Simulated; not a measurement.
# TiGa2: computed property card

TiGa₂:
```
CELL_PARAMETERS angstrom
      0.00000     4.09611     4.61908
      2.63077     0.00000     4.61908
      2.63077     4.09611     0.00000
ATOMIC_POSITIONS crystal
  Ga 0.08384 0.41616 0.08384
  Ga 0.41616 0.08384 0.41616
  Ga 0.16616 0.83384 0.16616
  Ga 0.83384 0.16616 0.83384
  Ti 0.75000 0.75000 0.75000
  Ti 0.50000 0.50000 0.50000
```

Space group Fddd (No. 70); conventional cell a = 5.262 Å, b = 8.192 Å, c = 9.238 Å, α = 90.00°, β = 90.00°, γ = 90.00°.

Method: plane-wave PAW PBE. The cell and atoms are relaxed at this level. Other levels are named where they apply.

**Cell and energy**

```
Item                                                          Result
-----------------------------------------------------  -------------
Volume per atom                                             16.59 Å³
Density                                                   6.25 g/cm³
Formation energy from the elements (no fitted shifts)  -0.22 eV/atom
```

**Electronic structure**

```
Item                                                                        Value
------------------------------------  -------------------------------------------
Electronic character                                            metallic (no gap)
Density of states at the Fermi level  1.1 states/eV per atom (mean over ±0.08 eV)
```

The start of the workflow was typed in or built on a structure type; neither database checked (COD, Materials Project) lists it. Its standing as an ambient phase is unchecked. The PBE relaxation kept the symmetry of its start; whether a distortion lowers the energy is not shown. The run is not spin-polarised. Axis ratios of metals converge slowly with the k-mesh, so a and c are less sure than the volume. The references are the lowest solids computed at this level, not always the standard phases. Scalar-relativistic: spin–orbit coupling is off unless named, which matters more the heavier the elements.

Potentials: the later of the program's two PAW sets.
